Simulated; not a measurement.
SiRu:
```cif
data_RuSi
_chemical_formula_sum 'Si1 Ru1'
_space_group_name_H-M_alt 'P 1'
_space_group_IT_number 1
_cell_length_a 2.89288
_cell_length_b 2.89288
_cell_length_c 2.89288
_cell_angle_alpha 90.000
_cell_angle_beta 90.000
_cell_angle_gamma 90.000
loop_
_space_group_symop_operation_xyz
  'x, y, z'
loop_
_atom_site_label
_atom_site_type_symbol
_atom_site_fract_x
_atom_site_fract_y
_atom_site_fract_z
_atom_site_occupancy
Si1 Si 0.50000 0.50000 0.50000 1
Ru1 Ru 0.00000 0.00000 0.00000 1
```

Relaxed with LDA.

Question: Decompose the optical modes at the zone centre into irreducible representations, and say which are infrared and Raman allowed.

Answer: Point group m-3m: Γ_opt = T1u. Infrared: T1u. Raman: none.

Question: Assign frequencies (DFPT, plane-wave PAW LDA).

Answer: T1u 241 cm⁻¹.

Space group Pm-3m (CsCl type). The first step of the workflow began from a Materials Project structure, measured or hypothetical; the Crystallography Open Database copy checked does not list it. Whether it is the stable phase at ambient conditions was not checked. The cell was relaxed with LDA under the symmetry of its start; of distortions, only those at the zone centre were tested. The run is not spin-polarised. As this level gives no gap, phonon frequencies hold no LO–TO term and depend on the k-mesh and smearing (Fermi–Dirac, 0.1 eV here).

Potentials: the later of the program's two PAW sets.
